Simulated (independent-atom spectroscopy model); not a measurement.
**X-ray reflectivity of Ga₂O₃ / Si**

Calculated: specular X-ray reflectivity by Parratt recursion with Névot-Croce roughness and Henke factors; no beam divergence or background; θ is the grazing angle of incidence, not 2θ. Photon energy 10000 eV; layers from the top.

| layer | density (g/cm³) | thickness (nm) | roughness of its top (nm) |
| --- | --- | --- | --- |
| Ga₂O₃ | 5.78 | 15.5 | 0.16 |
| Si | 2.33 | substrate | 0.78 |

```
θ (°)  log₁₀ R
  0.1    -0.01
 0.15    -0.01
  0.2    -0.03
 0.25    -0.14
  0.3    -0.68
 0.35    -2.07
  0.4    -1.50
 0.45    -1.70
  0.5    -2.43
 0.55    -2.68
  0.6    -2.36
 0.65    -2.49
  0.7    -3.00
 0.75    -3.30
  0.8    -3.02
 0.85    -3.03
  0.9    -3.34
 0.95    -3.69
    1    -3.57
 1.05    -3.49
  1.1    -3.64
 1.15    -3.92
  1.2    -3.99
 1.25    -3.91
  1.3    -3.95
 1.35    -4.13
  1.4    -4.27
 1.45    -4.26
  1.5    -4.26
 1.55    -4.35
  1.6    -4.48
 1.65    -4.53
  1.7    -4.54
 1.75    -4.59
  1.8    -4.67
 1.85    -4.75
  1.9    -4.78
 1.95    -4.82
    2    -4.87
 2.05    -4.94
  2.1    -4.99
 2.15    -5.03
  2.2    -5.07
 2.25    -5.12
  2.3    -5.17
 2.35    -5.22
  2.4    -5.26
 2.45    -5.30
  2.5    -5.35
 2.55    -5.39
```

The reflectivity stays below one half from 0.3° on. Away from its ends the grid shows 5 minima deeper than 0.02 in log₁₀ R, and log₁₀ R is -5.4 at 2.55°.
